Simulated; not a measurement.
OsO2:
```cif
data_O4Os2
_chemical_formula_sum 'Os2 O4'
_space_group_name_H-M_alt 'P42/mnm'
_space_group_IT_number 136
_space_group_name_Hall '-P 4n 2n'
_cell_length_a 4.41879
_cell_length_b 4.41879
_cell_length_c 3.16367
_cell_angle_alpha 90.000
_cell_angle_beta 90.000
_cell_angle_gamma 90.000
loop_
_atom_site_label
_atom_site_type_symbol
_atom_site_symmetry_multiplicity
_atom_site_Wyckoff_symbol
_atom_site_fract_x
_atom_site_fract_y
_atom_site_fract_z
_atom_site_occupancy
Os1 Os 2 a 0.00000 0.00000 0.00000 1
O1 O 4 f 0.30907 0.30907 0.00000 1
```

Relaxed at zero pressure with LDA in a plane-wave PAW code.

Problem. The volume is raised by 6 % and shape and atoms relax at that volume. What pressure results, and how do the axes share the change?

Solution. -16.5 GPa; a 2.5 %, b 2.5 %, c 0.9 %; the energy rises by 34 meV/atom.

Problem. Give the new structure.

Solution. 
Space group P4₂/mnm (No. 136); a = 4.5290 Å, b = 4.5290 Å, c = 3.1923 Å, α = 90.00°, β = 90.00°, γ = 90.00°

```csv
atom,site,symmetry,x,y,z
Os,2a,m.mm,0.0000,0.0000,0.0000
O,4f,m.2m,0.3084,0.3084,0.0000
```

The phase is kept; no other phase was compared at this pressure.

Space group P4_2/mnm (rutile). The first step of the workflow began from a Materials Project structure, measured or hypothetical; the Crystallography Open Database files this formula in space group No. 136, but the cells were not matched. Whether it is the stable phase at ambient conditions was not checked. Symmetry was held in the LDA relaxation; of distortions, only those at the zone centre were tested. The run is not spin-polarised. Scalar-relativistic: spin–orbit coupling is off unless named, which matters more the heavier the elements.

Potentials: the later of the program's two PAW sets.
